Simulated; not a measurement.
The following input was run with an electronic-structure code.

```yaml
crystal:
  lattice:
    - [4.9593675083, 0.0, 0.0]
    - [0.0, 5.6428866915, 0.0]
    - [0.0, 0.0, 2.7228713243]
  atoms:
    - { symbol: Fe, position: [0.5, 0.5, 0.5], spin: 4.0 }
    - { symbol: Fe, position: [0.0, 0.0, 0.0], spin: 4.0 }
    - { symbol: P, position: [0.3292036842, 0.8677147646, 0.5] }
    - { symbol: P, position: [0.6707963158, 0.1322852354, 0.5] }
    - { symbol: P, position: [0.1707963158, 0.3677147646, 0.0] }
    - { symbol: P, position: [0.8292036842, 0.6322852354, 0.0] }
basis:
  ecutwfc: 500
kpoints:
  mp_grid: { grid: [8, 6, 14] }
hamiltonian:
  xc: r2scan
scf:
  occupations: { method: gaussian, width: 0.02 }
output:
  forces: false
  stress: false
  eigenvalues: true
  populations: true
  eigenstates:
    kpoints:
      - [0.0, 0.4375, 0.213542]
      - [0.015786157, 0.4375, 0.213542]
      - [-0.015786157, 0.4375, 0.213542]
      - [0.0, 0.455461866, 0.213542]
      - [0.0, 0.419538134, 0.213542]
      - [0.0, 0.4375, 0.222209169]
      - [0.0, 0.4375, 0.204874831]
      - [0.011162499, 0.450200957, 0.213542]
      - [-0.011162499, 0.424799043, 0.213542]
      - [0.011162499, 0.4375, 0.219670614]
      - [-0.011162499, 0.4375, 0.207413386]
      - [0.0, 0.450200957, 0.219670614]
      - [0.0, 0.424799043, 0.207413386]
      - [0.009114142, 0.447870288, 0.218545992]
      - [-0.009114142, 0.427129712, 0.208538008]
      - [0.0, 0.0, 0.263021]
      - [0.015786157, 0.0, 0.263021]
      - [-0.015786157, 0.0, 0.263021]
      - [0.0, 0.017961866, 0.263021]
      - [0.0, -0.017961866, 0.263021]
      - [0.0, 0.0, 0.271688169]
      - [0.0, 0.0, 0.254353831]
      - [0.011162499, 0.012700957, 0.263021]
      - [-0.011162499, -0.012700957, 0.263021]
      - [0.011162499, 0.0, 0.269149614]
      - [-0.011162499, 0.0, 0.256892386]
      - [0.0, 0.012700957, 0.269149614]
      - [0.0, -0.012700957, 0.256892386]
      - [0.009114142, 0.010370288, 0.268024992]
      - [-0.009114142, -0.010370288, 0.258017008]
    e_range: [-2.175658, 2.175658]
magnetization:
  spin_polarized: true
checkpoint:
  read: start.run
  write: ck
  compress: false
  write_wavefunctions: false
  write_every: 100000
```

Run as
```bash
dft run input.yaml --threads 1 --pin off --max-ram 2560MiB --backend cpu --events-out ev --progress --plain --runs-dir out
```

Method: DFT r2SCAN, scalar-relativistic, plane waves, PAW.

Part of what the program printed, abridged:

```
Pseudopotentials: kind: paw
Pseudopotential: Fe, paw, valence charge 16, recommended cutoff 500 eV (meta_gga)
Pseudopotential: P, paw, valence charge 5, recommended cutoff 500 eV (meta_gga)
Functional definition: r2SCAN
Crystal: 6 atoms, lattice volume = 76.200 Å³
Basis set: ecut = 500 eV, 1935 PW (Γ), exchange–correlation on 160×180×80 points (64 copies of the dense FFT grid, shifted against one another)
Bands: 36, of which v1, the nominal top of the filled ones, is band 26 counted from 1 (25 counted from 0)
Symmetry: 8 space group operations
Space group: Pnnm (ITA 58), of the structure as read, at distance tolerance 4.2e-5 Å
Magnetic group: BNS 58.393 (UNI 491), of the structure as read, at distance tolerance 4.2e-5 Å
k-points: 160 of 672
Initial density: read from a saved state, or passed on in memory by an earlier SCF of this step, an earlier step, the calling program or the single point that the run made first
Stability of the state it starts from, as read at its close in the collinear treatment: not read, because the mixer in use, unlike msr1, does not test its closes by its own steps (another_mixer); its run was given moments
Starting moments: Σ|m| = 8 μB on 2 of 6 sites; this step starts from the density that it was given
Initial wavefunctions: pseudopotential atomic-orbital guess
Functional: x = r2scan, c = r2scan; τ floored in thin density (d = 2e-4 eV/Å³)
SCF iter   1: F=—  HF=-12011.031711 eV  |F-HF|=—  |Δ(HF+E_count)|=         —  Δρ=1.06e-6 (↑9.61e-7 ↓1.06e-6) dr2=1.82e-9  dr2_τ=1.07e-11  dr2_m=3.02e-11  M=0.000 μB ∫|m|=0.000 μB  β_m=0.30  ethr=9.30e-7  ⟨swp⟩=3.0  Hψ=83631  notcnv=0
SCF iter   2: F=—  HF=-12011.031710 eV  |F-HF|=—  |Δ(HF+E_count)|=   1.05e-6  Δρ=9.41e-7 (↑9.27e-7 ↓9.41e-7) dr2=2.75e-9  dr2_τ=2.00e-11  dr2_m=2.25e-11  M=0.000 μB ∫|m|=0.000 μB  β_m=0.30  ethr=3.50e-12  ⟨swp⟩=6.1  Hψ=47745  notcnv=0  κ⁻¹=1.0e0(r=1)
SCF iter   3: F=-12011.031710 eV  HF=-12011.031710 eV  |F-HF|=2.73e-11  |Δ(HF+E_count)|=  2.87e-10  Δρ=5.12e-7 (↑5.12e-7 ↓4.98e-7) dr2=4.53e-10  dr2_τ=8.45e-12  dr2_m=2.00e-11  M=0.000 μB ∫|m|=0.000 μB  ethr=3.50e-12  ⟨swp⟩=1.0  Hψ=27085  notcnv=0
SCF 1 converged in 3 iterations: F = -12011.031710 eV  dr2 = 4.53e-10
WARN: the starting moments were not kept: the SCF closed with an absolute magnetisation of 1.2e-5 μB, where they sum to 8 μB in size (2 sites). That is at most 0.1 of that sum. Measured as dr2_m measures the in/out step, that magnetisation stands 4.7e-11 eV from none, at or under the dr2_threshold of 1.0e-7 eV: it is no larger than a step whose dr2_m would equal this threshold. The system may hold no moment; this SCF shows only that its start led to no more than that. This SCF took its magnetisation from a saved state (the deck's checkpoint.read, a session's seed or a resume), or from the single point or search that the run made first, and not from the starting moments. Where the run's atoms ...
this state was not tested for a lower state beside it, because the mixer in use, unlike msr1, does not test its closes by its own steps (another_mixer; see scf.mixing.algorithm and scf.lower_state_search)
SCF converged after 3 iterations
Magnetization: 0.0000 μB (26.0000 up, 26.0000 down)
Absolute magnetization: 0.0000 μB (∫|ρ↑−ρ↓|, with the PAW one-centre terms)
Spin contamination: 0.0000 ħ² per cell (⟨S²⟩ above its minimum at these occupations)
Per-site moments (μB) at R_I (Å): [(-6.69415017e-7, 0.92449629), (-6.69415017e-7, 0.92449629), (3.21652407e-7, 0.92449629), (3.21652407e-7, 0.92449629), (3.21652407e-7, 0.92449629), (3.21652407e-7, 0.92449629)]
Free energy (F): -12011.031710 eV
Harris-Foulkes:  -12011.031710 eV  (|F-HF|=2.73e-11)
Internal energy: -12011.031710 eV  (E = F + TS)
E sigma→0 (E₀):  -12011.031710 eV
Fermi energy:    13.423475 eV
--- Per-component energies (eV) ---
  E_band       = -489.400862
  E_kinetic    = 1006.044895
  E_local      = -6158.807627  (includes V_loc(G=0)·N_el)
  E_nonlocal   = 556.701377
  E_hartree    = 2669.888510
  E_xc         = -469.741019
  E_vxc        = -611.880070  (∫ρ·V_xc dr)
  E_paw        = -5050.895905  (= ΣΔE_a)
  E_vpaw       = -658.501183  (= ΣTr[D̂ρ^β])
  E_aug_tail   = 0.000530  (compensation charges beyond the density's cutoff)
  E_vtau       = 37.266313  (kinetic-family band-sum trace: ∫τ·v_τ [+ j·A + Jᵃ·Aᵃ] dr)
  E_ewald      = -4563.280152
  E_core_change = -0.942319  (= ΣΔE_core)
  E_smearing   =  0.000000  (= −TS)
--- Band table (eV; the first three rows and the last of 320) ---
  k-point 0 ↑: bands = ["-76.4684", "-76.4684", "-41.3348", "-41.3337", "-41.3205", "-41.3203", "-40.9122", "-40.9106", "-2.1952", "0.7037", "2.3459", "2.9872", "6.2801", "7.4232", "8.7671", "8.8552", "9.7332", "10.0296", "11.3448", "11.7757", "11.8636", "11.9326", "12.4248", "12.8471", "12.8549", "13.0091", "15.6900", "15.9123", "18.1216", "18.1482", "18.8713", "19.1197", "19.6022", "20.5815", "20.9696", "21.4985"]
  k-point 1 ↑: bands = ["-76.4679", "-76.4679", "-41.3341", "-41.3331", "-41.3261", "-41.3259", "-40.9117", "-40.9100", "-2.0958", "0.7910", "2.4285", "3.0611", "6.3850", "7.5073", "8.7658", "8.9446", "9.7551", "10.0707", "11.2545", "11.7594", "11.8487", "11.9067", "12.4205", "12.7520", "12.8272", "12.9604", "15.2566", "15.6937", "17.3646", "18.0171", "18.9318", "19.3058", "19.7142", "19.9720", "20.2076", "22.3650"]
  k-point 2 ↑: bands = ["-76.4665", "-76.4665", "-41.3419", "-41.3417", "-41.3322", "-41.3312", "-40.9101", "-40.9086", "-1.7994", "1.0481", "2.6736", "3.2791", "6.6941", "7.7565", "8.7497", "9.1971", "9.8068", "10.1855", "10.8090", "11.6597", "11.8167", "11.8172", "12.4023", "12.4986", "12.7370", "12.8236", "14.2676", "15.6782", "16.0207", "17.4168", "18.4858", "19.2701", "19.3518", "19.4545", "20.1871", "22.6037"]
  k-point 159 ↓: bands = ["-76.4585", "-76.4585", "-41.4334", "-41.4334", "-41.3206", "-41.3206", "-40.9005", "-40.9005", "2.3586", "2.3586", "5.0308", "5.0308", "6.4221", "6.4221", "7.1606", "7.1606", "9.8033", "9.8033", "10.3922", "10.3922", "11.6373", "11.6373", "12.1827", "12.1827", "12.9881", "12.9881", "14.3827", "14.3827", "16.0383", "16.0383", "18.0617", "18.0617", "18.0643", "18.0643", "19.7911", "19.7911"]
--- Löwdin populations: 6 sites ---
  site symbol q [e]    m [muB]
     0     Fe     15.7845     0.0000
     1     Fe     15.7845     0.0000
     2      P      4.9357     0.0000
     3      P      4.9357     0.0000
     4      P      4.9357     0.0000
     5      P      4.9357     0.0000
  spilling = 0.013235 (of n_electrons = 52.000000)
```

Self-consistency was reached.

It took 53 s on 1 thread of Intel(R) Xeon(R) 6975P-C (Granite Rapids) (shared host), peak memory 1.1 GiB.

The run starts from the saved density of an earlier one, so iterations and time are fewer than from atoms.

